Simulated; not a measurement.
Relaxed-ion elastic tensor of K2Se (anti-fluorite, space group No. 225) in GPa (Voigt order), PBEsol in a plane-wave PAW code; density 2.37 g/cm³, 36.74 Å³ per atom.

```
30.8  10.7  10.7   0.0   0.0   0.0
10.7  30.8  10.7   0.0   0.0   0.0
10.7  10.7  30.8   0.0   0.0   0.0
 0.0   0.0   0.0   8.0   0.0   0.0
 0.0   0.0   0.0   0.0   8.0   0.0
 0.0   0.0   0.0   0.0   0.0   8.0
```

Q: Is the crystal mechanically stable?

A: Yes: the smallest eigenvalue of C is 8.0 GPa.

Q: Work out the Voigt, Reuss and Hill averages.

A: K_V = 17.4, K_R = 17.4, K_H = 17.4; G_V = 8.8, G_R = 8.7, G_H = 8.8 GPa.

Q: Give Young's modulus, Poisson's ratio, Pugh's ratio and the universal anisotropy index.

A: E = 9KG/(3K + G) = 22.5 GPa; ν = 0.28; K/G = 1.98 (ductile by the Pugh limit of 1.75); A_U = 5G_V/G_R + K_V/K_R − 6 = 0.06.

Q: Estimate the sound speeds and the Debye temperature.

A: v_l = √((K + 4G/3)/ρ) = 3500 m/s, v_t = √(G/ρ) = 1920 m/s, mean 2140 m/s; Θ = (h/k)(3n/4πV)^(1/3) v_m = 192 K.

Q: Give the Zener ratio and Young's modulus along [100], [110] and [111].

A: A = 2C44/(C11 − C12) = 0.80; 1/E = S11 − 2(S11 − S12 − S44/2)Γ with Γ = 0, 1/4, 1/3 gives 25.3, 21.8, 20.8 GPa.

Q: Solve the Christoffel equation for the three sound speeds along [100], [110], [111].

A: Eigenvalues of C_ijkl n_j n_l equal ρv². In km/s, slowest first: [100] 1.84, 1.84, 3.61; [110] 1.84, 2.06, 3.48; [111] 1.99, 1.99, 3.44.

Space group Fm-3m (anti-fluorite). The first step of the workflow began from a Materials Project structure, measured or hypothetical; the Crystallography Open Database files this formula in space group No. 225, but the cells were not matched. Its standing as an ambient phase is unchecked. The cell was relaxed with PBEsol under the symmetry of its start; whether a distortion lowers the energy is not shown.

Potentials: the later of the program's two PAW sets.
